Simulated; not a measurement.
**Question.** TaSi₂ in space group P6_422 (No. 181; Ta on 3c, Si on 6i) is relaxed with r²SCAN in a plane-wave PAW code. What lattice parameters of the conventional cell result?

**Answer.** a = 4.780 Å, c = 6.554 Å.

**Question.** Give the free coordinates with the occupied sites.

**Answer.** In one choice of origin and axes:

```tsv
atom	site	symmetry	x	y	z
Ta	3c	222	0.5000	0.0000	0.0000
Si	6i	..2	0.1582	0.3164	0.0000
```

**Question.** Is it a metal or does it have a gap at this level?

**Answer.** No gap at this level.

The first step of the workflow began from a Materials Project structure, measured or hypothetical; the Crystallography Open Database files this formula in space group No. 181, but the cells were not matched. Whether it is the stable phase at ambient conditions was not checked. Symmetry was held in the r²SCAN relaxation; whether a distortion lowers the energy is not shown. No spin polarisation was allowed. Spin–orbit coupling is left out wherever it is not named.

Potentials: the later of the program's two PAW sets.
